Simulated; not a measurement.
SiC (rock salt, Fm-3m), a = 4.033 Å, b = 4.033 Å, c = 4.033 Å, α = 90.00°, β = 90.00°, γ = 90.00°; the cell used has 2 atoms.

Relaxed with PBEsol.

Problem. Which orbitals make up the states near the Fermi level in PBEsol (plane waves, PAW)?

Solution. Within 0.5 eV of the Fermi level: C 2p 68 %, Si 3s 15 %, Si 3p 8 %, C 2s 5 %. Projections are on Löwdin-orthogonalised atomic valence shells; empty p or d shells of many metals are not among them.

Problem. Tabulate the density of states.

Solution. States/eV per cell of 2 atoms, in 0.25 eV bins, energy from the Fermi level.

| E (eV) | total | C 2p | Si 3p | Si 3s |
|---|---|---|---|---|
| -7.85 | 0.46 | 0.21 | 0.11 | 0.06 |
| -7.60 | 0.48 | 0.22 | 0.12 | 0.06 |
| -7.35 | 0.49 | 0.23 | 0.13 | 0.06 |
| -7.10 | 0.49 | 0.24 | 0.13 | 0.05 |
| -6.85 | 0.50 | 0.25 | 0.13 | 0.06 |
| -6.60 | 0.52 | 0.26 | 0.13 | 0.06 |
| -6.35 | 0.54 | 0.27 | 0.14 | 0.06 |
| -6.10 | 0.54 | 0.28 | 0.14 | 0.06 |
| -5.85 | 0.56 | 0.29 | 0.14 | 0.06 |
| -5.60 | 0.58 | 0.30 | 0.15 | 0.06 |
| -5.35 | 0.59 | 0.32 | 0.15 | 0.06 |
| -5.10 | 0.62 | 0.34 | 0.16 | 0.06 |
| -4.85 | 0.65 | 0.36 | 0.17 | 0.05 |
| -4.60 | 0.69 | 0.40 | 0.18 | 0.05 |
| -4.35 | 0.79 | 0.46 | 0.22 | 0.05 |
| -4.10 | 0.80 | 0.48 | 0.22 | 0.04 |
| -3.85 | 0.78 | 0.48 | 0.21 | 0.04 |
| -3.60 | 0.76 | 0.48 | 0.19 | 0.04 |
| -3.35 | 0.75 | 0.48 | 0.18 | 0.03 |
| -3.10 | 0.72 | 0.48 | 0.17 | 0.03 |
| -2.85 | 0.71 | 0.49 | 0.16 | 0.02 |
| -2.60 | 0.69 | 0.49 | 0.14 | 0.02 |
| -2.35 | 0.68 | 0.49 | 0.13 | 0.02 |
| -2.10 | 0.66 | 0.49 | 0.11 | 0.01 |
| -1.85 | 0.65 | 0.50 | 0.10 | 0.01 |
| -1.60 | 0.64 | 0.51 | 0.08 | 0.01 |
| -1.35 | 0.63 | 0.51 | 0.07 | 0.01 |
| -1.10 | 0.60 | 0.51 | 0.05 | 0.00 |
| -0.85 | 0.48 | 0.41 | 0.03 | 0.00 |
| -0.60 | 0.43 | 0.36 | 0.03 | 0.01 |
| -0.35 | 0.40 | 0.32 | 0.03 | 0.02 |
| -0.10 | 0.38 | 0.29 | 0.03 | 0.03 |
| 0.15 | 0.13 | 0.06 | 0.01 | 0.04 |
| 0.40 | 0.10 | 0.01 | 0.01 | 0.05 |
| 0.65 | 0.12 | 0.01 | 0.02 | 0.06 |
| 0.90 | 0.14 | 0.02 | 0.02 | 0.07 |
| 1.15 | 0.17 | 0.02 | 0.03 | 0.08 |
| 1.40 | 0.20 | 0.02 | 0.04 | 0.09 |
| 1.65 | 0.22 | 0.03 | 0.05 | 0.10 |
| 1.90 | 0.25 | 0.03 | 0.06 | 0.11 |
| 2.15 | 0.28 | 0.04 | 0.07 | 0.11 |
| 2.40 | 0.30 | 0.04 | 0.08 | 0.12 |
| 2.65 | 0.36 | 0.05 | 0.10 | 0.13 |
| 2.90 | 0.40 | 0.06 | 0.11 | 0.13 |
| 3.15 | 0.45 | 0.07 | 0.12 | 0.14 |
| 3.40 | 0.51 | 0.08 | 0.14 | 0.15 |
| 3.65 | 0.58 | 0.10 | 0.16 | 0.17 |
| 3.90 | 0.72 | 0.15 | 0.20 | 0.21 |
| 4.15 | 0.87 | 0.20 | 0.24 | 0.26 |
| 4.40 | 0.64 | 0.12 | 0.20 | 0.17 |
| 4.65 | 0.47 | 0.05 | 0.17 | 0.10 |

This is a known high-pressure phase of the composition, computed here at zero pressure and temperature. Symmetry was held in the PBEsol relaxation; of distortions, only those at the zone centre were tested. Its formation energy is positive at this level, so the cell may be metastable or incomplete.

Potentials: the earlier of the program's two PAW sets. The files were generated under PBE; for other functionals the program regenerates the frozen cores, and for LDA and PBEsol the local potential too.
